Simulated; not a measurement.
The end point of a relaxation of Hf. Level of theory: PBE (plane waves to 420 eV, PAW, scalar-relativistic).

```cif
data_Hf2
_chemical_formula_sum 'Hf2'
_space_group_name_H-M_alt 'P 1'
_space_group_IT_number 1
_cell_length_a 3.20412
_cell_length_b 3.20412
_cell_length_c 5.06897
_cell_angle_alpha 90.000
_cell_angle_beta 90.000
_cell_angle_gamma 120.000
loop_
_space_group_symop_operation_xyz
  'x, y, z'
loop_
_atom_site_label
_atom_site_type_symbol
_atom_site_fract_x
_atom_site_fract_y
_atom_site_fract_z
_atom_site_occupancy
Hf1 Hf 0.33333 0.66667 0.25000 1
Hf2 Hf 0.66667 0.33333 0.75000 1
```

**Question.** Determine the symmetry and give the standard cell with its independent sites.

**Answer.** Space group P6₃/mmc (No. 194); a = 3.2041 Å, b = 3.2041 Å, c = 5.0690 Å, α = 90.00°, β = 90.00°, γ = 120.00°

```tsv
atom	site	symmetry	x	y	z
Hf	2c	-6m2	0.3333	0.6667	0.2500
```

This is the hcp (Mg type).

**Question.** Give the shortest distances between elements (the closest pairs, up to four, under 3.6 Å).

**Answer.** Hf–Hf 3.14 Å.

The volume per atom is 22.53 Å³ and the band gap is no gap (metallic). The density of states at the Fermi level is about 0.68 states/eV/atom (0.05 eV Fermi–Dirac broadening, 17×17×9 k-mesh).

No spin polarisation in the result.

The run could not lose the symmetry of its start.

It was reached from a disturbed copy of a Im-3m (No. 229) cell (bcc (W type)), against which it lies -0.18 eV/atom.
